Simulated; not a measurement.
KF (rock salt, Fm-3m) at seven volumes, plane-wave PAW HSE06, scaled uniformly. One row is withheld.

| V (Å³/atom) | P (GPa) | gap on the k-mesh (eV) |
|---|---|---|
| 17.617 | 3.76 | 8.65 |
| 18.198 | 2.28 | 8.46 |
| 18.778 | 1.04 | 8.27 |
| 19.359 | 0.01 | 8.10 |
| 19.940 | ? | ? |
| 20.521 | -1.60 | 7.78 |
| 21.102 | -2.21 | 7.64 |

Q: Fit the shown pressures and predict the withheld one.

A: Third-order Birch–Murnaghan: P = (3/2)B₀(x^(7/2) − x^(5/2))[1 + (3/4)(B′ − 4)(x − 1)] with x = (V₀/V)^(2/3). Least squares on the six rows gives V₀ = 19.362 Å³/atom, B₀ = 31.64 GPa, B′ = 4.85. At V = 19.940, x = 0.9806 and P = -0.87 GPa. The run itself gave -0.87 GPa.

Q: Do the same for the gap.

A: A parabola in y = ln(V/V₀) gives E_g = 8.10 + (-5.6)y + (3)y² eV; at y = 0.0294 that is 7.94 eV. The run gave 7.94 eV.

The HSE06 relaxation kept the symmetry of its start.

Potentials: the earlier of the program's two PAW sets. The files were generated under PBE; for other functionals the program regenerates the frozen cores, and for LDA and PBEsol the local potential too.
